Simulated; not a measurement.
A generated cell, not matched to a known phase here, of Cu2S: Fm-3m (No. 225), cF12, anti-fluorite type; a = 5.471 Å, b = 5.471 Å, c = 5.471 Å, α = 90.00°, β = 90.00°, γ = 90.00°; S 4a (0.000, 0.000, 0.000); Cu 8c (0.250, 0.250, 0.250). These are PBEsol (plane waves to 420 eV, PAW, scalar-relativistic) values and carry that method's errors. Element references, the lowest calculated here: S (Fddd), Cu (Fm-3m).

Total energies (eV/atom, σ → 0; comparable only within this code, potentials and settings):

```json
[
 {"phase": "Cu2S (Fm-3m)", "E (eV/atom)": "-4687.561"},
 {"phase": "S (Fddd)", "E (eV/atom)": "-884.892"},
 {"phase": "Cu (Fm-3m)", "E (eV/atom)": "-6588.774"}
]
```

Task: What is the formation energy of this Fm-3m form of Cu2S from the elements?

Result: E_f = -4687.561 − [2 × (-6588.774) + 1 × (-884.892)] / 3 = -0.08 eV/atom (-0.2 eV per formula unit).

A lower structure of this composition may exist.

Static energies, no anion corrections, no zero-point energy. Values are rounded to 0.01 eV/atom. Not shown to be the ambient phase of their composition (a lower form may be missing, and a cell relaxed within its start's symmetry can be a saddle point): Cu2S (Fm-3m). The compounds carry no spin polarisation.
